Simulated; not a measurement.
Computed properties of KNdS₂

KNdS₂:
```xyz
4
Lattice="2.0930 1.2084 7.3028 -2.0930 1.2084 7.3028 0.0000 -2.4168 7.3028" Properties=species:S:1:pos:R:3 pbc="T T T"
K      0.0000     0.0000     0.0000
Nd     0.0000     0.0000    10.9541
S      0.0000     0.0000     5.1577
S      0.0000     0.0000    16.7505
```
Starting moments (μB, in the order of the atoms K Nd S S): 0.0 3.1 -0.1 -0.1.

Space group R-3m (No. 166); conventional cell a = b = 4.1860 Å, c = 21.9083 Å, α = β = 90.00°, γ = 120.00°.

Method: r²SCAN in a plane-wave PAW code. Structure relaxed to zero pressure with the same functional. Other levels are named where they apply.

**Cell and energy**

```yaml
volume_per_atom: 27.71 Å³
density: 3.71 g/cm³
```

**Electronic structure**

```yaml
band_gap: 1.86 eV (smallest direct gap 1.86 eV)
valence_band_maximum: at F
conduction_band_minimum: at L (3 equivalent valleys)
Weight of the conduction-edge state by species (Voronoi cells): Nd 97 %, S 2 %
hole_effective_mass: 1.1, 2.4, 5.2 mₑ (principal values)
Weight of the valence-edge state by species (Voronoi cells): Nd 59 %, S 39 %, K 2 %
```

**Magnetism**

```yaml
magnetic_order: ferromagnetic
net_moment: 0.75 μB per atom
```

The measured cell (COD 2020009, doi:10.1107/S2053229615011833; 301 K, pressure taken as ambient) has 27.39 Å³ per atom; the computed volume differs by 1.2 %, which includes thermal expansion and zero-point motion.

The workflow started from an entry of the Crystallography Open Database (COD, 301 K). Whether it is the stable phase at ambient conditions was not checked. The r²SCAN relaxation kept the symmetry of its start; its stability against distortions is not shown here. Spin order of the final state: ferromagnetic, the only order run, not a proven ground state. The cell computed holds one magnetic atom, so no antiferromagnetic order was within reach. Caveat: open 4f shells can settle in a state that is not the lowest. Other orbital occupations within this spin state were not tried. No Hubbard U is applied. Point labels and valley counts follow the cell and symmetry of the run, lower than the named group. Scalar-relativistic: spin–orbit coupling is off unless named, which matters more the heavier the elements.

Potentials: the later of the program's two PAW sets.
